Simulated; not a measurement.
A run. Input:

Input:
```yaml
crystal:
  lattice:
    - [0.0, 2.1678750505, 2.1678750505]
    - [2.1678750505, 0.0, 2.1678750505]
    - [2.1678750505, 2.1678750505, 0.0]
  atoms:
    - { symbol: Mo, position: [0.0, 0.0, 0.0] }
    - { symbol: N, position: [0.5, 0.5, 0.5] }
kpoints:
  mp_grid: { grid: [16, 16, 16] }
basis: { xc_grid: 2 }
hamiltonian:
  xc: pbe
  pseudopotentials: { paw: { folder: ./paw }, kind: paw }
scf:
  occupations: { method: gaussian, width: 0.05 }
relax:
  f_tol: 0.01
  max_steps: 60
  cell: { stress_tol: 0.03 }
output: { eigenvalues: true }
```

Output (shortened):

```
Pseudopotential: Mo, paw, valence charge 14
Pseudopotential: N, paw, valence charge 5
Functional definition: PBE
Crystal: 2 atoms, lattice volume = 20.377 Å³
Basis set: ecut = 420 eV, 411 PW (Γ), exchange–correlation on 48×48×48 points (8 copies of the dense FFT grid, shifted against one another)
Bands: 14, of which v1, the nominal top of the filled ones, is band 10 counted from 1 (9 counted from 0)
Symmetry: 48 space group operations
Space group: Fm-3m (ITA 225), of the structure as read, at distance tolerance 2.7e-5 Å
k-points: 145 of 4096
SCF iter   1: F=—  HF=-5341.535339 eV  |F-HF|=—  |Δ(HF+E_count)|=         —  Δρ=1.53e-1  dr2=6.11e0  ethr=3.10e-3  ⟨swp⟩=5.0  Hψ=9837  notcnv=0
preconditioner: auto → none
SCF iter   2: F=—  HF=-5340.793419 eV  |F-HF|=—  |Δ(HF+E_count)|=   7.42e-1  Δρ=1.06e-1  dr2=3.06e0  ethr=3.10e-3  ⟨swp⟩=2.0  Hψ=3753  notcnv=0  defer=72
SCF iter   3: F=—  HF=-5340.086225 eV  |F-HF|=—  |Δ(HF+E_count)|=   7.07e-1  Δρ=7.86e-3  dr2=8.60e-3  ethr=3.10e-3  ⟨swp⟩=3.1  Hψ=3691  notcnv=0  defer=72
SCF iter   4: F=—  HF=-5340.087707 eV  |F-HF|=—  |Δ(HF+E_count)|=   1.48e-3  Δρ=2.10e-3  dr2=1.20e-3  ethr=4.53e-5  ⟨swp⟩=1.7  Hψ=3317  notcnv=0  defer=65
SCF iter   5: F=—  HF=-5340.087495 eV  |F-HF|=—  |Δ(HF+E_count)|=   2.12e-4  Δρ=1.97e-4  dr2=8.96e-6  ethr=6.32e-6  ⟨swp⟩=2.3  Hψ=2653  notcnv=0  defer=65
SCF iter   6: F=—  HF=-5340.087492 eV  |F-HF|=—  |Δ(HF+E_count)|=   3.48e-6  Δρ=3.31e-5  dr2=1.57e-7  ethr=4.72e-8  ⟨swp⟩=1.9  Hψ=2483  notcnv=0  defer=65
SCF iter   7: F=-5340.087492 eV  HF=-5340.087492 eV  |F-HF|=3.53e-8  |Δ(HF+E_count)|=   1.96e-8  Δρ=1.21e-5  dr2=4.10e-8  ethr=5.26e-10  ⟨swp⟩=6.7  Hψ=8938  notcnv=0
SCF 1 converged in 7 iterations: F = -5340.087492 eV  dr2 = 4.10e-8
relax step   1: F+E_penalty+E_count = -5340.08749182 eV  Δ(F+E_penalty+E_count) = +0.000e0 eV  max|allowed force component| = 0.0 eV/Å  Δτ_max = 0.0000 Å  P = -0.206 GPa  Ω = 20.377 Å³  (7 SCF iters, dr2 threshold 1.00e-7 eV, accepted)
Crystal: 2 atoms, lattice volume = 20.362 Å³
iter 1 solved again at ethr=4.87e-8 eV; its pass at ethr=3.10e-3 eV (dr2=9.25e-6 eV) is discarded
SCF iter   1: F=—  HF=-5340.087529 eV  |F-HF|=—  |Δ(HF+E_count)|=         —  Δρ=1.96e-4  dr2=9.09e-6  ethr=4.87e-8  ⟨swp⟩=1.0  Hψ=10538  notcnv=0
preconditioner: auto → none
SCF iter   2: F=—  HF=-5340.087526 eV  |F-HF|=—  |Δ(HF+E_count)|=   2.90e-6  Δρ=8.08e-5  dr2=1.69e-6  ethr=4.79e-8  ⟨swp⟩=1.0  Hψ=2031  notcnv=0
iter 3 did not close the SCF: its close was put off for the readings that it lacked (scf_convergence_deferred on its scf_iter line)
SCF iter   3: F=-5340.087525 eV  HF=-5340.087525 eV  |F-HF|=2.94e-9  |Δ(HF+E_count)|=   3.40e-7  Δρ=8.93e-6  dr2=9.08e-9  ethr=8.91e-9  ⟨swp⟩=1.7  Hψ=2341  notcnv=0
iter 4 did not close the SCF: its close was put off for the readings that it lacked (scf_convergence_deferred on its scf_iter line)
SCF iter   4: F=-5340.087525 eV  HF=-5340.087525 eV  |F-HF|=3.40e-10  |Δ(HF+E_count)|=  3.38e-10  Δρ=1.87e-6  dr2=5.90e-10  ethr=4.78e-11  ⟨swp⟩=2.8  Hψ=3631  notcnv=0
iter 5 did not close the SCF: its close was put off for the readings that it lacked (scf_convergence_deferred on its scf_iter line)
SCF iter   5: F=-5340.087525 eV  HF=-5340.087525 eV  |F-HF|=3.64e-12  |Δ(HF+E_count)|=  6.00e-11  Δρ=2.55e-7  dr2=2.87e-12  ethr=3.11e-12  ⟨swp⟩=2.9  Hψ=3308  notcnv=0
SCF iter   6: F=-5340.087525 eV  HF=-5340.087525 eV  |F-HF|=9.09e-13  |Δ(HF+E_count)|=  1.82e-12  Δρ=1.50e-8  dr2=1.05e-14  ethr=1.00e-12  ⟨swp⟩=1.0  Hψ=4640  notcnv=0
SCF 2 converged in 6 iterations: F = -5340.087525 eV  dr2 = 1.05e-14
relax step   2: F+E_penalty+E_count = -5340.08752538 eV  Δ(F+E_penalty+E_count) = -3.355e-5 eV  max|allowed force component| = 0.0 eV/Å  Δτ_max = 0.0000 Å  P = +0.035 GPa  Ω = 20.362 Å³  energy of the carried Pulay correction = +2.563e-5 eV  (6 SCF iters, dr2 …
Crystal: 2 atoms, lattice volume = 20.364 Å³
iter 1 solved again at ethr=9.18e-10 eV; its pass at ethr=3.10e-3 eV (dr2=1.74e-7 eV) is discarded
SCF iter   1: F=—  HF=-5340.087523 eV  |F-HF|=—  |Δ(HF+E_count)|=         —  Δρ=2.72e-5  dr2=1.71e-7  ethr=9.18e-10  ⟨swp⟩=1.0  Hψ=10566  notcnv=0
preconditioner: auto → none
SCF iter   2: F=—  HF=-5340.087522 eV  |F-HF|=—  |Δ(HF+E_count)|=   1.39e-6  Δρ=1.12e-5  dr2=3.22e-8  ethr=9.00e-10  ⟨swp⟩=1.0  Hψ=2032  notcnv=0
iter 3 did not close the SCF: its close was put off for the readings that it lacked (scf_convergence_deferred on its scf_iter line)
SCF iter   3: F=-5340.087522 eV  HF=-5340.087522 eV  |F-HF|=5.55e-11  |Δ(HF+E_count)|=   6.46e-9  Δρ=1.27e-6  dr2=1.78e-10  ethr=1.70e-10  ⟨swp⟩=1.7  Hψ=2365  notcnv=0
iter 4 did not close the SCF: its close was put off for the readings that it lacked (scf_convergence_deferred on its scf_iter line)
SCF iter   4: F=-5340.087522 eV  HF=-5340.087522 eV  |F-HF|=5.46e-12  |Δ(HF+E_count)|=  1.00e-11  Δρ=2.77e-7  dr2=1.20e-11  ethr=1.00e-12  ⟨swp⟩=2.7  Hψ=3615  notcnv=0
iter 5 did not close the SCF: its close was put off for the readings that it lacked (scf_convergence_deferred on its scf_iter line)
SCF iter   5: F=-5340.087522 eV  HF=-5340.087522 eV  |F-HF|=1.82e-12  |Δ(HF+E_count)|=    0.00e0  Δρ=3.08e-8  dr2=3.89e-14  ethr=1.00e-12  ⟨swp⟩=1.0  Hψ=2030  notcnv=0
iter 6 did not close the SCF: its close was put off for the readings that it lacked (scf_convergence_deferred on its scf_iter line)
SCF iter   6: F=-5340.087522 eV  HF=-5340.087522 eV  |F-HF|=1.82e-12  |Δ(HF+E_count)|=  1.82e-12  Δρ=4.15e-9  dr2=2.70e-15  ethr=1.00e-12  ⟨swp⟩=1.0  Hψ=2030  notcnv=0
SCF iter   7: F=-5340.087522 eV  HF=-5340.087522 eV  |F-HF|=0.00e0  |Δ(HF+E_count)|=    0.00e0  Δρ=7.82e-10  dr2=1.48e-16  ethr=1.00e-12  ⟨swp⟩=1.0  Hψ=4640  notcnv=0
SCF 3 converged in 7 iterations: F = -5340.087522 eV  dr2 = 1.48e-16
relax step   3: F+E_penalty+E_count = -5340.08752186 eV  Δ(F+E_penalty+E_count) = +3.513e-6 eV  max|allowed force component| = 0.0 eV/Å  Δτ_max = 0.0000 Å  P = +0.000 GPa  Ω = 20.364 Å³  energy of the carried Pulay correction = +2.187e-5 eV  (7 SCF iters, accepted)
Crystal: 2 atoms, lattice volume = 20.364 Å³
iter 1 solved again at ethr=4.69e-8 eV; its pass at ethr=3.10e-3 eV (dr2=8.91e-6 eV) is discarded
SCF iter   1: F=—  HF=-5340.087515 eV  |F-HF|=—  |Δ(HF+E_count)|=         —  Δρ=1.19e-6  dr2=9.30e-11  ethr=4.69e-8  ⟨swp⟩=3.0  Hψ=15628  notcnv=0
preconditioner: auto → none
SCF iter   2: F=—  HF=-5340.087514 eV  |F-HF|=—  |Δ(HF+E_count)|=   1.03e-6  Δρ=6.32e-7  dr2=1.89e-11  ethr=1.00e-12  ⟨swp⟩=3.4  Hψ=4444  notcnv=0
iter 3 did not close the SCF: its close was put off for the readings that it lacked (scf_convergence_deferred on its scf_iter line)
SCF iter   3: F=-5340.087514 eV  HF=-5340.087514 eV  |F-HF|=2.73e-12  |Δ(HF+E_count)|=  1.46e-11  Δρ=2.97e-7  dr2=4.02e-12  ethr=1.00e-12  ⟨swp⟩=1.0  Hψ=2030  notcnv=0
iter 4 did not close the SCF: its close was put off for the readings that it lacked (scf_convergence_deferred on its scf_iter line)
SCF iter   4: F=-5340.087514 eV  HF=-5340.087514 eV  |F-HF|=1.82e-12  |Δ(HF+E_count)|=  3.64e-12  Δρ=3.15e-8  dr2=1.04e-13  ethr=1.00e-12  ⟨swp⟩=1.0  Hψ=2030  notcnv=0
iter 5 did not close the SCF: its close was put off for the readings that it lacked (scf_convergence_deferred on its scf_iter line)
SCF iter   5: F=-5340.087514 eV  HF=-5340.087514 eV  |F-HF|=0.00e0  |Δ(HF+E_count)|=  1.82e-12  Δρ=3.96e-9  dr2=8.75e-16  ethr=1.00e-12  ⟨swp⟩=1.0  Hψ=2030  notcnv=0
iter 6 did not close the SCF: its close was put off for the readings that it lacked (scf_convergence_deferred on its scf_iter line)
SCF iter   6: F=-5340.087514 eV  HF=-5340.087514 eV  |F-HF|=0.00e0  |Δ(HF+E_count)|=  1.82e-12  Δρ=1.24e-9  dr2=3.50e-16  ethr=1.00e-12  ⟨swp⟩=1.0  Hψ=2030  notcnv=0
SCF iter   7: F=-5340.087514 eV  HF=-5340.087514 eV  |F-HF|=0.00e0  |Δ(HF+E_count)|=  1.82e-12  Δρ=1.94e-10  dr2=6.66e-18  ethr=1.00e-12  ⟨swp⟩=2.0  Hψ=5089  notcnv=0
SCF 4 converged in 7 iterations: F = -5340.087514 eV  dr2 = 6.66e-18
relax step   4: F+E_penalty+E_count = -5340.08751357 eV  Δ(F+E_penalty+E_count) = +8.296e-6 eV  max|allowed force component| = 0.0 eV/Å  Δτ_max = 0.0000 Å  P = -0.002 GPa  Ω = 20.364 Å³  stress off target by 1.68e-3 GPa  SCF on the basis re-selected at this …
basis re-selected at this cell: Δ(F+E_penalty+E_count) = +8.296e-6 eV, ΔP = -0.002 GPa vs the last step
the relaxation is at rest under the 48 symmetry operations that the run kept from its start: a minimum is not shown …
SCF converged after 7 iterations
Stability not checked: this state was not tested for a lower state beside it, because too few of the mixer's solves of this state at the end of the SCF gave a …
Free energy (F): -5340.087514 eV
Harris-Foulkes:  -5340.087514 eV  (|F-HF|=0.00e0)
Internal energy: -5340.086189 eV  (E = F + TS)
E sigma→0 (E₀):  -5340.086851 eV
Entropy (-TS):   -0.001325 eV (-0.662 meV/atom)
Fermi energy:    21.141198 eV
--- Per-component energies (eV) ---
  E_band       = -19.599772
  E_kinetic    = 551.763075
  E_local      = -847.717867  (includes V_loc(G=0)·N_el)
  E_nonlocal   = 184.010406
  E_hartree    = 283.430830
  E_xc         = -235.596726
  E_vxc        = -295.094996  (∫ρ·V_xc dr)
  E_paw        = -3339.652516  (= ΣΔE_a)
  E_vpaw       = -179.422989  (= ΣTr[D̂ρ^β])
  E_aug_tail   = 0.000938  (compensation charges beyond the density's cutoff)
  E_ewald      = -1936.324330
  E_smearing   = -0.001325  (= −TS)
  E_closure    = 0.000000  (closes the sum)
  Σ components = -5340.087514   (vs F -5340.087514, Δ=0.00e0)
  [band-id]    e_kinetic+e_local+e_nonlocal+2·e_hartree+e_vxc+e_vpaw+e_augmentation_tail = -19.599772   (vs E_band -19.599772, Δ=-6.39e-9)
--- Forces (eV/Å), atoms counted from 1 ---
  atom   1  Mo     0.00000000     0.00000000     0.00000000
  atom   2  N      0.00000000     0.00000000     0.00000000
  max |Σ_I F_I| component: 0.0 eV/Å
--- Stress (GPa, compression-positive) ---
       -0.001677       0.000000       0.000000
        0.000000      -0.001677       0.000000
        0.000000       0.000000      -0.001677
  P = ⅓ Tr σ = -0.0017 GPa (-0.017 kbar)
--- Band table (eV; the first three rows and the last of 145) ---
  k-point 0: bands = ["-41.2717", "-15.0467", "-15.0467", "-15.0467", "3.1763", "17.8163", "17.8163", "17.8163", "18.3697", "18.3697", "18.3697", "19.9599", "19.9599", "24.5597"]
  k-point 1: bands = ["-41.2682", "-15.0772", "-15.0495", "-15.0495", "3.2572", "17.1775", "17.3083", "17.3083", "18.5434", "18.5434", "18.7952", "20.4712", "20.4712", "24.7952"]
  k-point 2: bands = ["-41.2580", "-15.1635", "-15.0574", "-15.0574", "3.4911", "16.1804", "16.4853", "16.4853", "18.8375", "18.8375", "19.2527", "21.5191", "21.5191", "25.4076"]
  k-point 144: bands = ["-41.1460", "-15.4978", "-15.4978", "-15.3205", "4.6624", "14.1556", "14.6569", "14.6569", "20.4691", "20.4691", "22.5993", "23.4846", "24.5508", "32.6789"]
--- Relaxed structure (3 steps of the walk, 3 accepted, 1 SCFs on fresh bases) ---
  F+E_penalty+E_count = -5340.08751357 eV   max|allowed force component| = 0.0 eV/Å   (the final SCF, on the basis selected at the relaxed cell)
  cell:  # Å, volume = 20.3640 Å³
    - [0.0, 2.167425285691213, 2.167425285691213]
    - [2.167425285691213, 0.0, 2.167425285691213]
    - [2.167425285691213, 2.167425285691213, 0.0]
  atoms:
    - { symbol: Mo, position: [0.0, 0.0, 0.0] }
    - { symbol: N, position: [0.49999999999999994, 0.49999999999999994, 0.49999999999999994] }
```

Cost: about 17 core-seconds (a rough figure) on shared cores.

The start of the workflow was typed in or built on a structure type; the Crystallography Open Database copy checked does not list it. COD files the formula under space group No. 186, so this cell is another polymorph or a model. Its standing as an ambient phase is unchecked. The PBE relaxation kept the symmetry of its start; its stability against distortions is not shown here. The run is not spin-polarised. Scalar-relativistic: spin–orbit coupling is off unless named, which matters more the heavier the elements.

Potentials: the earlier of the program's two PAW sets.

The program is a plane-wave DFT code.
